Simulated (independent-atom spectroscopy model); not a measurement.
# Sn₇Ir₃: microprobe k-ratios

Material: Sn₇Ir₃, density 11.124 g/cm³ (from a DFT-relaxed cell). k-ratios are calculated against notional pure-element standards by Monte Carlo with 8000 tracks; absorption is included, secondary fluorescence is not, and H to Be give no line.

Input settings:

```yaml
task: "epma"
elements: ["Sn", "Ir"]
counts: [7, 3]
density: 11.124   # g/cm^3
beam_energy: 10.0   # keV
take_off_angle: 52.5   # deg
```

Beam 10 keV at normal incidence, take-off angle 52.5°.

| line | mass share (%) | k-ratio | k / mass fraction | escaping fraction | mean depth (nm) |
| --- | --- | --- | --- | --- | --- |
| Sn Lα | 59.0 | 0.590 | 1.00 | 0.92 | 71 |
| Ir Mα | 41.0 | 0.366 | 0.89 | 0.85 | 82 |

Run: 0.38 s of CPU time on 1 thread of Intel(R) Xeon(R) Processor @ 2.60GHz (shared host), peak memory 0.87 GiB. The time includes the standards where they had not yet been cached.
